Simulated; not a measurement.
Cs₂TcF₆:
```
CELL_PARAMETERS angstrom
      6.26445     0.00000     0.00000
     -3.13222     5.42517     0.00000
      0.00000     0.00000     4.98496
ATOMIC_POSITIONS crystal
  Cs 0.66667 0.33333 0.70280
  Cs 0.33333 0.66667 0.29720
  Tc 0.00000 0.00000 0.00000
  F  0.14959 0.85041 0.78422
  F  0.85041 0.14959 0.21578
  F  0.14959 0.29918 0.78422
  F  0.85041 0.70082 0.21578
  F  0.70082 0.85041 0.78422
  F  0.29918 0.14959 0.21578
```
The run started spin-polarised and ended ferromagnetic (3 μB per cell).

Relaxed with r²SCAN. Independent-particle spectrum: no excitons, no local fields, no scissors shift; 5×5×5 k-mesh and 0.1 eV broadening (the heights of sharp peaks depend on both); ε₁ of the summed bands alone.

Problem. Tabulate the dielectric function from r²SCAN in a plane-wave PAW code.

Solution. 

```csv
E (eV),ε₁ xx,ε₂ xx,ε₁ zz,ε₂ zz
0.0,2.49,0.00,2.41,0.00
0.5,2.49,0.00,2.41,0.00
1.0,2.50,0.00,2.42,0.00
1.5,2.52,0.00,2.44,0.00
2.0,2.55,0.00,2.47,0.00
2.5,2.59,0.00,2.50,0.00
3.0,2.64,0.00,2.55,0.00
3.5,2.71,0.00,2.62,0.00
4.0,2.81,0.00,2.72,0.00
4.5,2.93,0.02,2.81,0.02
5.0,3.17,0.00,3.07,0.00
5.5,3.67,0.01,3.72,0.02
6.0,5.40,1.83,2.96,3.80
6.5,0.72,0.54,1.67,0.17
7.0,2.91,0.44,2.90,0.25
7.5,4.14,0.73,4.18,0.29
8.0,2.30,0.94,2.40,0.81
8.5,3.50,4.92,3.81,5.01
9.0,2.77,0.46,2.53,0.32
9.5,0.19,2.72,0.08,3.01
10.0,1.77,0.54,1.79,0.49
10.5,2.58,1.25,2.52,1.14
11.0,1.89,1.74,1.78,1.42
11.5,2.09,1.34,1.99,0.98
12.0,2.26,1.57,2.44,1.38
```

With all bands, ε∞ without local fields is 2.67 (xx = yy), 2.60 (zz).

Space group P-3m1. The workflow started from a Materials Project entry (that database holds measured and hypothetical structures alike); the Crystallography Open Database files this formula in space group No. 164, but the cells were not matched. Its standing as an ambient phase is unchecked. Symmetry was held in the r²SCAN relaxation; whether a distortion lowers the energy is not shown. Magnetic state: ferromagnetic, chosen from 5 collinear starts compared on coarse meshes (ties went to the first, and starts can fall back to one state), not a proven ground state. Other orbital occupations within this spin state were not tried. No Hubbard U is applied. Scalar-relativistic: spin–orbit coupling is off unless named, which matters more the heavier the elements.

Potentials: the later of the program's two PAW sets.
